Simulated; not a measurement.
Input:

Input:
```yaml
crystal:
  lattice:
    - [3.4634221211, 0.0, 0.0]
    - [-1.7317110606, 2.9994115409, 0.0]
    - [0.0, 0.0, 37.0]
  periodic: [true, true, false]
  atoms:
    - { symbol: F, position: [0.3333333333, 0.6666666667, 0.4302416767] }
    - { symbol: Y, position: [0.6666666667, 0.3333333333, 0.4640303954] }
    - { symbol: N, position: [0.0, 0.0, 0.5] }
    - { symbol: Y, position: [0.3333333333, 0.6666666667, 0.5359696046] }
    - { symbol: F, position: [0.6666666667, 0.3333333333, 0.5697583233] }
kpoints:
  mp_grid: { grid: [24, 24, 1] }
basis: { xc_grid: 2 }
hamiltonian:
  xc: pbe
  pseudopotentials: { kind: paw }
scf:
  occupations: { method: gaussian, width: 0.05 }
relax:
  f_tol: 0.002
  max_steps: 80
  cell: { stress_2d_tol: 0.01 }
output:
  eigenvalues: true
```

Output (shortened):

```
Pseudopotential: F, paw, valence charge 7
Pseudopotential: Y, paw, valence charge 11
Pseudopotential: N, paw, valence charge 5
Functional definition: PBE
Crystal: 5 atoms, lattice volume = 384.364 Å³
Basis set: ecut = 420 eV, 7485 PW (Γ), exchange–correlation on 48×48×500 points (8 copies of the dense FFT grid, shifted against one another)
Bands: 26, of which v1, the nominal top of the filled ones, is band 21 counted from 1 (20 counted from 0)
Symmetry: 12 space group operations
Space group: P-3m1 (ITA 164), of the structure as read, at distance tolerance 7.3e-5 Å
k-points: 61 of 576
SCF iter   1: F=—  HF=-9706.541696 eV  |F-HF|=—  |Δ(HF+E_count)|=         —  Δρ=1.99e-3  dr2=1.63e-2  ethr=1.77e-3  ⟨swp⟩=11.1  Hψ=11006  notcnv=0
preconditioner: auto → LDOS
SCF iter   2: F=—  HF=-9706.547854 eV  |F-HF|=—  |Δ(HF+E_count)|=   6.16e-3  Δρ=2.84e-3  dr2=2.91e-2  ethr=3.97e-5  ⟨swp⟩=3.9  Hψ=4649  notcnv=0  defer=71
SCF iter   3: F=—  HF=-9706.542400 eV  |F-HF|=—  |Δ(HF+E_count)|=   5.45e-3  Δρ=9.62e-4  dr2=4.10e-3  ethr=3.97e-5  ⟨swp⟩=2.4  Hψ=2624  notcnv=0  defer=71
SCF iter   4: F=—  HF=-9706.541741 eV  |F-HF|=—  |Δ(HF+E_count)|=   6.59e-4  Δρ=3.17e-4  dr2=2.53e-4  ethr=9.99e-6  ⟨swp⟩=2.9  Hψ=3034  notcnv=0  defer=71
SCF iter   5: F=—  HF=-9706.541688 eV  |F-HF|=—  |Δ(HF+E_count)|=   5.33e-5  Δρ=5.85e-5  dr2=1.35e-5  ethr=6.17e-7  ⟨swp⟩=3.4  Hψ=3134  notcnv=0  defer=71
SCF iter   6: F=—  HF=-9706.541531 eV  |F-HF|=—  |Δ(HF+E_count)|=   1.57e-4  Δρ=2.53e-5  dr2=2.12e-6  ethr=3.30e-8  ⟨swp⟩=3.3  Hψ=3403  notcnv=0  defer=71
SCF iter   7: F=-9706.541532 eV  HF=-9706.541532 eV  |F-HF|=1.59e-7  |Δ(HF+E_count)|=   1.13e-6  Δρ=6.14e-6  dr2=7.82e-8  ethr=2.44e-10  ⟨swp⟩=17.3  Hψ=11966  notcnv=0
SCF 1 converged in 7 iterations: F = -9706.541532 eV  dr2 = 7.82e-8
relax step   1: F+E_penalty+E_count = -9706.54153248 eV  Δ(F+E_penalty+E_count) = +0.000e0 eV  max|allowed force component| = 6.508e-3 eV/Å  Δτ_max = 0.0000 Å  P = +0.011 N/m  Ω = 384.364 Å³  fix = [c, alpha, beta]  reactions: c +0.000 N/m  (7 SCF iters, dr2 …
Crystal: 5 atoms, lattice volume = 384.398 Å³
iter 1 solved again at ethr=1.05e-8 eV; its pass at ethr=3.10e-3 eV (dr2=4.31e-6 eV) is discarded
SCF iter   1: F=—  HF=-9706.541678 eV  |F-HF|=—  |Δ(HF+E_count)|=         —  Δρ=2.49e-5  dr2=4.02e-6  ethr=1.05e-8  ⟨swp⟩=3.5  Hψ=10930  notcnv=0
preconditioner: auto → LDOS
SCF iter   2: F=—  HF=-9706.541513 eV  |F-HF|=—  |Δ(HF+E_count)|=   1.66e-4  Δρ=3.06e-5  dr2=3.31e-6  ethr=9.80e-9  ⟨swp⟩=2.5  Hψ=2895  notcnv=0
SCF iter   3: F=—  HF=-9706.541512 eV  |F-HF|=—  |Δ(HF+E_count)|=   5.35e-7  Δρ=1.35e-5  dr2=7.71e-7  ethr=8.08e-9  ⟨swp⟩=2.9  Hψ=2691  notcnv=0
SCF iter   4: F=—  HF=-9706.541512 eV  |F-HF|=—  |Δ(HF+E_count)|=   8.90e-8  Δρ=3.84e-6  dr2=3.54e-8  ethr=1.88e-9  ⟨swp⟩=2.7  Hψ=2565  notcnv=0
SCF iter   5: F=—  HF=-9706.541512 eV  |F-HF|=—  |Δ(HF+E_count)|=   8.01e-8  Δρ=1.04e-6  dr2=3.75e-9  ethr=8.64e-11  ⟨swp⟩=3.0  Hψ=2995  notcnv=0
SCF iter   6: F=-9706.541512 eV  HF=-9706.541512 eV  |F-HF|=1.17e-9  |Δ(HF+E_count)|=   1.22e-8  Δρ=3.11e-7  dr2=3.71e-10  ethr=6.46e-12  ⟨swp⟩=9.3  Hψ=8411  notcnv=0
SCF 2 converged in 6 iterations: F = -9706.541512 eV  dr2 = 3.71e-10
relax step   2: F+E_penalty+E_count = -9706.54151239 eV  Δ(F+E_penalty+E_count) = +2.010e-5 eV  max|allowed force component| = 1.149e-2 eV/Å  Δτ_max = 0.0007 Å  P = +0.001 N/m  Ω = 384.398 Å³  energy of the carried Pulay correction = -1.715e-5 eV  fix = [c, …
Crystal: 5 atoms, lattice volume = 384.363 Å³
iter 1 solved again at ethr=3.20e-9 eV; its pass at ethr=3.10e-3 eV (dr2=1.31e-6 eV) is discarded
SCF iter   1: F=—  HF=-9706.541671 eV  |F-HF|=—  |Δ(HF+E_count)|=         —  Δρ=1.85e-5  dr2=1.17e-6  ethr=3.20e-9  ⟨swp⟩=4.8  Hψ=12218  notcnv=0
preconditioner: auto → LDOS
SCF iter   2: F=—  HF=-9706.541536 eV  |F-HF|=—  |Δ(HF+E_count)|=   1.35e-4  Δρ=2.15e-5  dr2=1.88e-6  ethr=2.86e-9  ⟨swp⟩=3.1  Hψ=3269  notcnv=0
SCF iter   3: F=—  HF=-9706.541535 eV  |F-HF|=—  |Δ(HF+E_count)|=   2.68e-7  Δρ=1.04e-5  dr2=4.85e-7  ethr=2.86e-9  ⟨swp⟩=3.0  Hψ=2376  notcnv=0
SCF iter   4: F=—  HF=-9706.541535 eV  |F-HF|=—  |Δ(HF+E_count)|=   9.72e-9  Δρ=2.97e-6  dr2=3.32e-8  ethr=1.18e-9  ⟨swp⟩=2.8  Hψ=2452  notcnv=0
SCF iter   5: F=—  HF=-9706.541535 eV  |F-HF|=—  |Δ(HF+E_count)|=   1.53e-8  Δρ=6.43e-7  dr2=1.54e-9  ethr=8.09e-11  ⟨swp⟩=3.1  Hψ=2665  notcnv=0
SCF iter   6: F=—  HF=-9706.541535 eV  |F-HF|=—  |Δ(HF+E_count)|=  6.80e-10  Δρ=1.42e-7  dr2=5.58e-11  ethr=3.75e-12  ⟨swp⟩=2.9  Hψ=2956  notcnv=0
SCF iter   7: F=—  HF=-9706.541535 eV  |F-HF|=—  |Δ(HF+E_count)|=  2.73e-11  Δρ=3.05e-8  dr2=2.24e-12  ethr=1.36e-13 (applied; sched 1.00e-12)  ⟨swp⟩=3.1  Hψ=3422  notcnv=0
SCF iter   8: F=-9706.541535 eV  HF=-9706.541535 eV  |F-HF|=2.18e-11  |Δ(HF+E_count)|=  1.33e-10  Δρ=6.12e-9  dr2=1.09e-13  ethr=1.00e-12  ⟨swp⟩=9.4  Hψ=9772  notcnv=0
SCF 3 converged in 8 iterations: F = -9706.541535 eV  dr2 = 1.09e-13
relax step   3: F+E_penalty+E_count = -9706.54153547 eV  Δ(F+E_penalty+E_count) = -2.988e-6 eV  max|allowed force component| = 1.194e-4 eV/Å  Δτ_max = 0.0003 Å  P = +0.006 N/m  Ω = 384.363 Å³  energy of the carried Pulay correction = +5.273e-7 eV  fix = [c, …
Crystal: 5 atoms, lattice volume = 384.363 Å³
iter 1 solved again at ethr=9.02e-8 eV; its pass at ethr=3.10e-3 eV (dr2=3.70e-5 eV) is discarded
SCF iter   1: F=—  HF=-9706.541702 eV  |F-HF|=—  |Δ(HF+E_count)|=         —  Δρ=9.38e-7  dr2=1.64e-9  ethr=9.02e-8  ⟨swp⟩=7.4  Hψ=18830  notcnv=0
preconditioner: auto → LDOS
SCF iter   2: F=—  HF=-9706.541535 eV  |F-HF|=—  |Δ(HF+E_count)|=   1.67e-4  Δρ=1.64e-6  dr2=5.34e-9  ethr=4.01e-12  ⟨swp⟩=6.3  Hψ=6717  notcnv=0
SCF iter   3: F=—  HF=-9706.541535 eV  |F-HF|=—  |Δ(HF+E_count)|=   4.96e-9  Δρ=4.98e-7  dr2=5.24e-10  ethr=4.01e-12  ⟨swp⟩=2.3  Hψ=2755  notcnv=0
SCF iter   4: F=—  HF=-9706.541535 eV  |F-HF|=—  |Δ(HF+E_count)|=  7.28e-11  Δρ=4.20e-7  dr2=3.28e-10  ethr=1.28e-12  ⟨swp⟩=2.3  Hψ=2352  notcnv=0
SCF iter   5: F=—  HF=-9706.541535 eV  |F-HF|=—  |Δ(HF+E_count)|=  5.46e-11  Δρ=3.27e-7  dr2=2.06e-10  ethr=7.99e-13 (applied; sched 1.00e-12)  ⟨swp⟩=1.7  Hψ=1992  notcnv=0
SCF iter   6: F=—  HF=-9706.541535 eV  |F-HF|=—  |Δ(HF+E_count)|=  5.82e-11  Δρ=2.18e-7  dr2=8.78e-11  ethr=5.01e-13 (applied; sched 1.00e-12)  ⟨swp⟩=1.8  Hψ=1967  notcnv=0
SCF iter   7: F=—  HF=-9706.541535 eV  |F-HF|=—  |Δ(HF+E_count)|=  4.37e-11  Δρ=1.12e-7  dr2=2.16e-11  ethr=2.14e-13 (applied; sched 1.00e-12)  ⟨swp⟩=2.2  Hψ=2493  notcnv=0
SCF iter   8: F=—  HF=-9706.541535 eV  |F-HF|=—  |Δ(HF+E_count)|=  7.28e-12  Δρ=6.27e-8  dr2=6.93e-12  ethr=5.27e-14 (applied; sched 1.00e-12)  ⟨swp⟩=2.2  Hψ=2406  notcnv=0
SCF iter  10: F=-9706.541535 eV  HF=-9706.541535 eV  |F-HF|=3.46e-11  |Δ(HF+E_count)|=  2.55e-11  Δρ=2.38e-9  dr2=1.68e-14  ethr=1.00e-12  ⟨swp⟩=7.4  Hψ=9909  notcnv=0
SCF 4 converged in 10 iterations: F = -9706.541535 eV  dr2 = 1.68e-14
relax step   4: F+E_penalty+E_count = -9706.54153547 eV  Δ(F+E_penalty+E_count) = +3.820e-11 eV  max|allowed force component| = 1.193e-4 eV/Å  Δτ_max = 0.0000 Å  P = +0.006 N/m  Ω = 384.363 Å³  fix = [c, alpha, beta]  reactions: c +0.000 N/m  stress off …
basis re-selected at this cell: Δ(F+E_penalty+E_count) = +3.820e-11 eV, ΔP = +0.000 N/m vs the last step
the relaxation is at rest under the 12 symmetry operations that the run kept from its start: a minimum is not shown …
SCF converged after 10 iterations
Stability not checked: this state was not tested for a lower state beside it, because too few of the mixer's solves of this state at the end of the SCF gave a …
Free energy (F): -9706.541535 eV
Harris-Foulkes:  -9706.541535 eV  (|F-HF|=3.46e-11)
Internal energy: -9706.540100 eV  (E = F + TS)
E sigma→0 (E₀):  -9706.540818 eV
Entropy (-TS):   -0.001435 eV (-0.287 meV/atom)
Fermi energy:    -3.096438 eV
--- Per-component energies (eV) ---
  E_band       = -823.160809
  E_kinetic    = 1159.062192
  E_local      = -106542.149682  (includes V_loc(G=0)·N_el)
  E_nonlocal   = 291.411493
  E_hartree    = 52605.090182
  E_xc         = -570.577693
  E_vxc        = -684.707758  (∫ρ·V_xc dr)
  E_paw        = -6178.484473  (= ΣΔE_a)
  E_vpaw       = -256.961660  (= ΣTr[D̂ρ^β])
  E_aug_tail   = 0.004249  (compensation charges beyond the density's cutoff)
  E_ewald      = 49529.103633
  E_smearing   = -0.001435  (= −TS)
  E_closure    =  0.000000  (closes the sum)
  Σ components = -9706.541535   (vs F -9706.541535, Δ=0.00e0)
  [band-id]    e_kinetic+e_local+e_nonlocal+2·e_hartree+e_vxc+e_vpaw+e_augmentation_tail = -823.160803   (vs E_band -823.160809, Δ=5.26e-6)
--- Forces (eV/Å), atoms counted from 1 ---
  atom   1  F      0.00000000     0.00000000    -0.00011933
  atom   2  Y      0.00000000     0.00000000     0.00003841
  atom   3  N      0.00000000     0.00000000     0.00000000
  atom   4  Y      0.00000000     0.00000000    -0.00003841
  atom   5  F      0.00000000     0.00000000     0.00011933
  max |Σ_I F_I| component: 3.47e-18 eV/Å
--- 2D stress c σ (N/m, compression-positive) ---
        0.005813       0.000000       0.000000
        0.000000       0.005813       0.000000
        0.000000       0.000000       0.000000
  P = ½ c Tr σ = 0.0058 N/m
--- Band table (eV; the first three rows and the last of 61) ---
  k-point 0: bands = ["-46.3205", "-46.2318", "-29.1485", "-29.1015", "-26.4254", "-26.0690", "-26.0690", "-26.0033", "-26.0033", "-25.7278", "-17.3470", "-10.8003", "-10.4781", "-10.4781", "-10.4557", "-10.3953", "-10.3953", "-7.6314", "-6.7318", "-6.7318", …
  k-point 1: bands = ["-46.3187", "-46.2307", "-29.1479", "-29.1035", "-26.4498", "-26.0778", "-26.0736", "-26.0045", "-25.9862", "-25.7299", "-17.3440", "-10.7854", "-10.5201", "-10.4751", "-10.4139", "-10.4055", "-10.3942", "-7.6151", "-6.7679", "-6.7357", …
  k-point 2: bands = ["-46.3136", "-46.2275", "-29.1464", "-29.1095", "-26.5103", "-26.1012", "-26.0868", "-26.0086", "-25.9481", "-25.7376", "-17.3354", "-10.7435", "-10.5596", "-10.4668", "-10.4468", "-10.3916", "-10.3628", "-7.5700", "-6.8663", "-6.7464", …
  k-point 60: bands = ["-46.1813", "-46.1813", "-29.2328", "-29.2328", "-26.7865", "-26.4381", "-26.3802", "-26.3802", "-25.8878", "-25.8878", "-17.1647", "-10.7037", "-10.7018", "-10.4598", "-10.4598", "-10.1951", "-10.1951", "-7.4696", "-7.4696", "-7.0440", …
  ° read free of the cell's end (the report's vacuum.weakly_bound_levels)
--- Relaxed structure (3 steps of the walk, 2 accepted, 1 SCFs on fresh bases) ---
  F+E_penalty+E_count = -9706.54153547 eV   max|allowed force component| = 1.193e-4 eV/Å   (the final SCF, on the basis selected at the relaxed cell)
  cell:  # Å, volume = 384.3634 Å³
    - [3.463417497945575, 2.8867425744315713e-11, 1.495209910977505e-85]
    - [-1.7317087489977876, 2.9994075371179734, -7.345187981944479e-87]
    - [1.5973440363766994e-84, 8.316185845131666e-85, 37.0]
  atoms:
    - { symbol: F, position: [0.3333333333333333, 0.6666666666666666, 0.4302324254540789] }
    - { symbol: Y, position: [0.6666666666666666, 0.33333333333333326, 0.46403468127850345] }
    - { symbol: N, position: [0.0, 0.0, 0.5] }
    - { symbol: Y, position: [0.3333333333333333, 0.6666666666666666, 0.5359653187214966] }
    - { symbol: F, position: [0.6666666666666666, 0.33333333333333326, 0.5697675745459213] }
```

Cost: about 4 core-minutes (a rough figure) on shared cores.

The layer was typed in or built on a layer type; whether it exists free-standing was not checked. The cell was relaxed with PBE under the symmetry of its start; whether a distortion lowers the energy is not shown. The run is not spin-polarised. Scalar-relativistic: spin–orbit coupling is off unless named, which matters more the heavier the elements.

Potentials: the later of the program's two PAW sets.

The program is a plane-wave DFT code.
